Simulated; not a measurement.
# Relaxing a structure of Ge

The start is a relaxed Ge cell displaced along its unstable phonon at q = (½, 0, ½) of its primitive reciprocal cell (38i cm⁻¹), largest move 0.15 Å. Cell shape, volume and atoms are optimised at zero target pressure with PBE (plane waves to 420 eV, PAW, scalar-relativistic). The first steps use a coarse 13×13×13 k-mesh.

Initial structure:
```yaml
crystal:
  lattice:
    - [5.77607, 0.00000, 0.00000]
    - [-1.44402, 2.50111, 0.00000]
    - [2.88803, 0.00000, 2.67720]
  atoms:
    - { symbol: Ge, position: [0.00000, 0.94806, 0.00000] }
    - { symbol: Ge, position: [0.50000, 0.05194, 0.00000] }
```

What is the largest force in the starting geometry, and on which atom (counted from 1)?

0.06 eV/Å, on Ge1, Ge2 (atoms numbered as listed).

By how much does the energy per atom fall from start to end?

0.01 eV/atom.

How do the shortest distances between atoms change?

The closest pairs of elements (up to four, under 3.6 Å), start → end: Ge–Ge 2.69 → 2.69 Å.

Final values are on a 18×18×18 k-mesh of the relaxed cell. No spin polarisation in the result.

The run could not lose the symmetry of its start.

Of the parent cell (P6/mmm (No. 191)): it is a generated cell of Ge: the first start was made by placing the elements on the sites of a structure type, and the end was not matched to a known phase here, so it may be hypothetical. Known forms of Ge include space group No. 227.

The relaxed structure has the type that Ge is known to take under pressure; here it was relaxed at zero pressure, from a generated start.
